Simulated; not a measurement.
RaSe in the WC-type structure

Method: PBE, scalar-relativistic; no spin polarisation; PAW, 600 eV, 6×6×6 k-mesh, Gaussian smearing of 0.05 eV. The datasets are the program's generated set soft_2.

```
Ra Se
1.0
     4.65632    0.00000    0.00000
    -2.32816    4.03249    0.00000
     0.00000    0.00000    4.24885
Ra Se
1 1
Cartesian
  0.0000 0.0000 0.0000
  2.3282 1.3442 2.1244
```

This is a trial structure: the heavier alkaline earths' oxides and chalcogenides take the rock-salt structure.

The run above is the reference. The same cell was run again with other input settings; several of them aren't fit for production, so the rows show the settings' effect and aren't properties of the material.

```tsv
keys changed	outcome	ΔE (meV/atom)	P (GPa)	gap on the mesh (eV)	cell moment (μB)	largest force component (eV/Å)	SCF iterations	rough core-seconds	new warnings
none (reference)	converged	0.0	0.0	1.70	–	0.000	–	–	–
scf.convergence.dr2_threshold: 1e-05	converged	0.0	0.0	1.69	–	0.000	7	6	force scf threshold loose; stress scf threshold loose
hamiltonian.xc: "pbe" → "pbesol"; scf.convergence.dr2_threshold: 1e-09	converged	–	-1.7	1.56	–	0.000	10	9	stress scf threshold loose
crystal.symmetry: {"detect": false}; kpoints.mp_grid.shift: [0.5, 0.5, 0.5]	converged	-0.4	0.0	2.47	–	0.000	9	25	–
scf.convergence.dr2_threshold: 1e-05	converged	0.0	0.0	1.69	–	0.000	7	6	force scf threshold loose; stress scf threshold loose
scf.mixing.preconditioner: "kerker_dos"	converged	0.0	0.0	1.70	–	0.000	8	6	–
basis.ecutrho_ratio: 5 → 9; scf.lower_state_search: "light"	converged	0.0	0.0	1.70	–	0.000	9	10	–
```

ΔE is the energy with the smearing extrapolated to zero. It is left out where the change alters the Hamiltonian or the spin treatment. The varied runs start from atomic densities (corrected by the program's trained start where that serves), with the default search for lower states unless a row changes it.

(1) What happens with these changes: basis.ecutwfc: 600 → "300 eV"; scf.initial_density.chi_scale: 0.3?

(2) What happens with these changes: scf.occupations.method: "gaussian" → "cold"; scf.occupations.width: 0.05 → 0.01; scf.lower_state_search: "standard"; hamiltonian.xc: "pbe" → "rpbe"?

Answers:

(1) outcome converged, ΔE (meV/atom) 452.9, P (GPa) -0.2, gap on the mesh (eV) 1.69, largest force component (eV/Å) 0.000, SCF iterations 9, rough core-seconds 3, new warnings cutoff below recommended.

(2) outcome converged, P (GPa) 1.3, gap on the mesh (eV) 1.91, largest force component (eV/Å) 0.000, SCF iterations 9, rough core-seconds 7.

Changing scf.mixing.preconditioner only steers the path to self-consistency, so the energy stays within 0.5 meV/atom.

1 further run (cut off, refused for memory, with changed atoms or starts, or in doubt) is left out.

Of the reference: Semilocal functionals underestimate band gaps, commonly by a third or more. No spin–orbit coupling, a notable omission for heavy elements.

Hardware used for the timed runs behind this: 2 threads of AMD EPYC 7B13 (Zen 3). The hosts were shared, and the program was a development build.
